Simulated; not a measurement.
Input, command and steps of a relaxation.

```yaml
crystal:
  lattice:
    - [3.1104042584, -4.6491851347, 0.0]
    - [3.1104042584, 4.6491851347, 0.0]
    - [0.0, 0.0, 4.1994617539]
  atoms:
    - { symbol: Sc, position: [0.6321, 0.3679, 0.25] }
    - { symbol: Sc, position: [0.3679, 0.6321, 0.75] }
    - { symbol: Pd, position: [0.1751, 0.8249, 0.25] }
    - { symbol: Pd, position: [0.8249, 0.1751, 0.75] }
    - { symbol: Pd, position: [0.1179, 0.3079, 0.25] }
    - { symbol: Pd, position: [0.8821, 0.6921, 0.75] }
    - { symbol: Pd, position: [0.3079, 0.1179, 0.75] }
    - { symbol: Pd, position: [0.6921, 0.8821, 0.25] }
basis:
  ecutwfc: 420
kpoints:
  mp_grid: { grid: [4, 4, 4] }
hamiltonian:
  xc: pbe
scf:
  occupations: { method: gaussian, width: 0.1 }
  lower_state_search: "off"
output:
  forces: true
  stress: true
  eigenvalues: true
relax:
  adjacent_minimum: "off"
  f_tol: 0.04
  max_steps: 70
  cell: { stress_tol: 0.4 }
```

```bash
dft run input.yaml --threads 1 --pin off --max-ram 2560MiB --backend cpu --events-out ev --progress --plain --runs-dir out
```

Level of theory: DFT PBE, scalar-relativistic, plane waves, PAW.

Of 6 frames 6 are shown, positions in Å and forces in eV/Å; the SCF threshold varies from step to step. Steps run on the plane waves of an earlier cell, with a Pulay correction in the pressure. The basis is chosen afresh for the last frame, the zero of the energies, and at times for earlier ones too; energy and pressure step there, also at an unchanged geometry.

```xyz
8
Lattice="3.1104 -4.6492 0.0000 3.1104 4.6492 0.0000 0.0000 0.0000 4.1995" Properties=species:S:1:pos:R:3:forces:R:3 pbc="T T T" step=1 free_energy_over_end_meV_per_atom=195.64 pressure_GPa=15.71
Sc    3.1104   -1.2283    1.0499    0.0000   -0.8214    0.0000
Sc    3.1104    1.2283    3.1496    0.0000    0.8214    0.0000
Pd    3.1104    3.0210    1.0499    0.0000   -0.8911    0.0000
Pd    3.1104   -3.0210    3.1496    0.0000    0.8911    0.0000
Pd    1.3244    0.8833    1.0499    1.4370   -0.3367    0.0000
Pd    4.8964   -0.8833    3.1496   -1.4370    0.3367    0.0000
Pd    1.3244   -0.8833    3.1496    1.4370    0.3367    0.0000
Pd    4.8964    0.8833    1.0499   -1.4370   -0.3367    0.0000
8
Lattice="3.1474 -4.7715 0.0000 3.1474 4.7715 0.0000 0.0000 0.0000 4.4011" Properties=species:S:1:pos:R:3:forces:R:3 pbc="T T T" step=2 free_energy_over_end_meV_per_atom=72.93 pressure_GPa=-0.71
Sc    3.1474   -1.3607    1.1003    0.0000   -0.3291    0.0000
Sc    3.1474    1.3607    3.3008    0.0000    0.3291    0.0000
Pd    3.1474    3.0784    1.1003    0.0000    0.1011    0.0000
Pd    3.1474   -3.0784    3.3008    0.0000   -0.1011    0.0000
Pd    1.4121    0.8761    1.1003    0.3629   -0.2644    0.0000
Pd    4.8827   -0.8761    3.3008   -0.3629    0.2644    0.0000
Pd    1.4121   -0.8761    3.3008    0.3629    0.2644    0.0000
Pd    4.8827    0.8761    1.1003   -0.3629   -0.2644    0.0000
8
Lattice="2.9957 -4.8411 0.0000 2.9957 4.8411 0.0000 0.0000 0.0000 4.4899" Properties=species:S:1:pos:R:3:forces:R:3 pbc="T T T" step=3 free_energy_over_end_meV_per_atom=22.58 pressure_GPa=-0.02
Sc    2.9957   -1.5102    1.1225    0.0000   -0.0399    0.0000
Sc    2.9957    1.5102    3.3674    0.0000    0.0399    0.0000
Pd    2.9957    3.1762    1.1225    0.0000    0.1405    0.0000
Pd    2.9957   -3.1762    3.3674    0.0000   -0.1405    0.0000
Pd    1.4143    0.8433    1.1225    0.2827   -0.1533    0.0000
Pd    4.5771   -0.8433    3.3674   -0.2827    0.1533    0.0000
Pd    1.4143   -0.8433    3.3674    0.2827    0.1533    0.0000
Pd    4.5771    0.8433    1.1225   -0.2827   -0.1533    0.0000
8
Lattice="2.8557 -4.9794 0.0000 2.8557 4.9794 0.0000 0.0000 0.0000 4.5596" Properties=species:S:1:pos:R:3:forces:R:3 pbc="T T T" step=4 free_energy_over_end_meV_per_atom=1.15 pressure_GPa=-0.24
Sc    2.8557   -1.6608    1.1399    0.0000   -0.0013    0.0000
Sc    2.8557    1.6608    3.4197    0.0000    0.0013    0.0000
Pd    2.8557    3.3238    1.1399    0.0000   -0.0351    0.0000
Pd    2.8557   -3.3238    3.4197    0.0000    0.0351    0.0000
Pd    1.4202    0.8242    1.1399    0.0415    0.0132    0.0000
Pd    4.2913   -0.8242    3.4197   -0.0415   -0.0132    0.0000
Pd    1.4202   -0.8242    3.4197    0.0415   -0.0132    0.0000
Pd    4.2913    0.8242    1.1399   -0.0415    0.0132    0.0000
8
Lattice="2.8634 -4.9530 0.0000 2.8634 4.9530 0.0000 0.0000 0.0000 4.5626" Properties=species:S:1:pos:R:3:forces:R:3 pbc="T T T" step=5 free_energy_over_end_meV_per_atom=0.87 pressure_GPa=0.05
Sc    2.8634   -1.6503    1.1406    0.0000    0.0003    0.0000
Sc    2.8634    1.6503    3.4219    0.0000   -0.0003    0.0000
Pd    2.8634    3.3064    1.1406    0.0000    0.0091    0.0000
Pd    2.8634   -3.3064    3.4219    0.0000   -0.0091    0.0000
Pd    1.4277    0.8236    1.1406   -0.0060   -0.0030    0.0000
Pd    4.2991   -0.8236    3.4219    0.0060    0.0030    0.0000
Pd    1.4277   -0.8236    3.4219   -0.0060    0.0030    0.0000
Pd    4.2991    0.8236    1.1406    0.0060   -0.0030    0.0000
8
Lattice="2.8634 -4.9530 0.0000 2.8634 4.9530 0.0000 0.0000 0.0000 4.5626" Properties=species:S:1:pos:R:3:forces:R:3 pbc="T T T" step=6 free_energy_over_end_meV_per_atom=0.00 pressure_GPa=0.20
Sc    2.8634   -1.6503    1.1406    0.0000    0.0003    0.0000
Sc    2.8634    1.6503    3.4219    0.0000   -0.0003    0.0000
Pd    2.8634    3.3064    1.1406    0.0000    0.0089    0.0000
Pd    2.8634   -3.3064    3.4219    0.0000   -0.0089    0.0000
Pd    1.4277    0.8236    1.1406   -0.0058   -0.0032    0.0000
Pd    4.2991   -0.8236    3.4219    0.0058    0.0032    0.0000
Pd    1.4277   -0.8236    3.4219   -0.0058    0.0032    0.0000
Pd    4.2991    0.8236    1.1406    0.0058   -0.0032    0.0000
```

The start puts this composition into another compound's structure type, which needn't suit it. At the end the space group is P6_3/mmc (tolerance 0.05 Å).

It took 2.2 min on 1 thread of Arm Neoverse N1 (shared host), peak memory 0.49 GiB.

The k mesh is coarse.